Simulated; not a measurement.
The relaxed structure here is a generated cell of Si: the first start was made by a random draw of sites in a space group, and the end was not matched to a known phase here, so it may be hypothetical. Known forms of Si include space group No. 227.

A relaxed structure of Si. Space group Pm-3m (No. 221), simple cubic type. Level of theory: PBE (plane waves to 420 eV, PAW, scalar-relativistic).

```xyz
1
Lattice="2.5336 0.0000 0.0000 0.0000 2.5336 0.0000 0.0000 0.0000 2.5336" Properties=species:S:1:pos:R:3 pbc="T T T"
Si     0.0000     0.0000     0.0000
```

- Volume per atom: 16.26 Å³
- Band gap: no gap (metallic)
- Density of states at the Fermi level: about 0.50 states/eV/atom (0.05 eV Fermi–Dirac broadening, 18×18×18 k-mesh)
- Shortest distances: Si–Si 2.53 Å
- k-mesh: 18×18×18

No spin polarisation in the result.

The run could not lose the symmetry of its start: the end is stationary, and may be a saddle point rather than a minimum.
